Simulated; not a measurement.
Phonons of a relaxed structure of TiC by density-functional perturbation theory (low response-accuracy setting, no LO–TO term) at Γ and zone-boundary points with q components 0 or ½ of the primitive reciprocal vectors. Computed with PBE (plane waves to 420 eV, PAW, scalar-relativistic). Γ-centred k-mesh 18×18×18, Fermi–Dirac smearing 0.05 eV. The values are rounded to 5 cm⁻¹; in metals and narrow-gap cells they move by 10 % and more with mesh and smearing.

```yaml
crystal:
  lattice:
    - [0.00000, 2.16633, 2.16633]
    - [2.16633, 0.00000, 2.16633]
    - [2.16633, 2.16633, 0.00000]
  atoms:
    - { symbol: C, position: [0.00000, 0.00000, 0.00000] }
    - { symbol: Ti, position: [0.50000, 0.50000, 0.50000] }
```

Space group Fm-3m (No. 225), rock salt type.

| q | wavenumbers (cm⁻¹; i marks imaginary) |
|---|---|
| Γ | 0 (×3), 510 (×3) |
| L (½, 0, 0) | 255 (×2), 450, 565 (×2), 715 |
| X (½, ½, 0) | 285 (×2), 355, 515 (×2), 585 |

Problem. What do these wavenumbers say about the structure?

Solution. No instability shows at these points (nothing beyond 15i cm⁻¹, the threshold used here). Other wavevectors were not sampled, so this does not prove stability.

No spin polarisation in the result.
